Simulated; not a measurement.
## PaIn2 in the MoSi2-type structure: a workflow

Computed with an electronic-structure code (plane waves, PAW, 420 eV cutoff): PBE, scalar-relativistic, collinear spin, Γ-centred 14×14×14 mesh, 0.05 eV Gaussian smearing; PAW files: the program's generated set soft_2.

The cell came from substitution into a structure type; no database entry of this phase was matched, which doesn't show that none exists.

The first cell:

```xyz
3
Lattice="-2.0331 2.0331 4.9760 2.0331 -2.0331 4.9760 2.0331 2.0331 -4.9760" Properties=species:S:1:pos:R:3 pbc="T T T"
Pa    0.0000    0.0000    0.0000
In    0.0000    0.0000    3.3369
In    0.0000    0.0000    6.6151
```

Starting moments (μB, in the order of the atoms): 2.0, 0.0, 0.0.

The first steps of the search for zero pressure:

```csv
run,level,k-mesh,kind,V (Å³/atom),P (GPa),gap on the mesh (eV),largest moment (μB)
1,PBE,6×6×6,fixed cell,27.42,-0.7,metal,1.30
```

In a fixed cell the atoms aren't relaxed, so its pressure can be far from that of the relaxed cell at the same volume.

(1) At which volume does PBE reach zero pressure?

Answer:

(1) 25.30 Å³/atom, about 7.8 % under the start.

The steps that followed:

```csv
run,level,k-mesh,kind,V (Å³/atom),P (GPa),E − E(final) (meV/atom),gap on the mesh (eV),largest moment (μB)
2,PBE,6×6×6,"shape and atoms relaxed, volume fixed",27.42,-3.4,–,metal,0.00
3,PBE,6×6×6,"shape and atoms relaxed, volume fixed",26.79,-2.5,–,metal,0.00
4,PBE,6×6×6,"shape and atoms relaxed, volume fixed",25.45,0.2,–,metal,0.00
5,PBE,14×14×14,"shape and atoms relaxed, volume fixed",25.45,-0.3,1.4,metal,0.00
6,PBE,14×14×14,"shape and atoms relaxed, volume fixed",25.35,-0.1,0.0,metal,0.43
7,PBE,14×14×14,"shape and atoms relaxed, volume fixed",25.30,0.0,0.0,metal,0.43
```

The final structure (symmetry read at 0.01 Å). The structure is tetragonal, space group I4/mmm (No. 139). Conventional cell: a = 3.207 Å, b = 3.207 Å, c = 14.754 Å, α = 90.00°, β = 90.00°, γ = 90.00°. Pa (site symmetry 4/mmm) is surrounded by 4 Pa at 3.21 Å and 8 In at 3.33 Å. In (site symmetry 4mm) has 8 In at 3.21 to 3.38 Å and 4 Pa at 3.33 Å as nearest neighbours. (Shells end 15 % past the nearest neighbour.)

Among 2 magnetic starts the lowest energy, to 0.5 meV/atom, came from: ferromagnetic. The next state (no spin polarisation) lies 1.4 meV/atom higher. At the final geometry the gap, band path included, is zero (metallic) and the site spin moments are Pa 0.43 μB. Against the elements' standard states, run alike and uncorrected, the formation energy is 0.06 eV/atom, so this structure is unstable against them at this level. The runs in the table took roughly 28 core-minutes.

No spin–orbit coupling, a notable omission for heavy elements. The run wasn't fully tested for a lower electronic state. Site moments are of spin, integrated over atomic spheres. No antiparallel order was tried.
